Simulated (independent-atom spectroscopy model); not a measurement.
# NdPbAu: ion backscattering

Material: NdPbAu, density 11.397 g/cm³ (from a DFT-relaxed cell). Simulated ion backscattering from a thin film (Rutherford cross sections with L'Ecuyer screening, mean atomic weights, no energy loss or resonances); ideal resolution, and atoms about as light as the ion give no peak.

Input settings:

```yaml
task: "rbs"
elements: ["Nd", "Pb", "Au"]
counts: [1, 1, 1]
density: 11.397   # g/cm^3
ion: "H"
ion_energy: 0.1   # MeV
scattering_angle: 120   # deg
```

Conditions: 0.1 MeV ¹H ions, scattering angle 120°.

```
energy (keV)  assignment  relative intensity  kinematic factor  cross section (b/sr)
        97.9          Nd                57.4            0.9793                   733
        98.5          Au                93.8            0.9848                  1200
        98.6          Pb               100.0            0.9855                  1280
```

Question: How do the shares of the listed intensity compare with the atomic fractions?

Answer: Pb: 39.8 % of the intensity, 33.3 % of the atoms; Au: 37.3 % of the intensity, 33.3 % of the atoms; Nd: 22.9 % of the intensity, 33.3 % of the atoms. The Rutherford cross section grows roughly as Z².
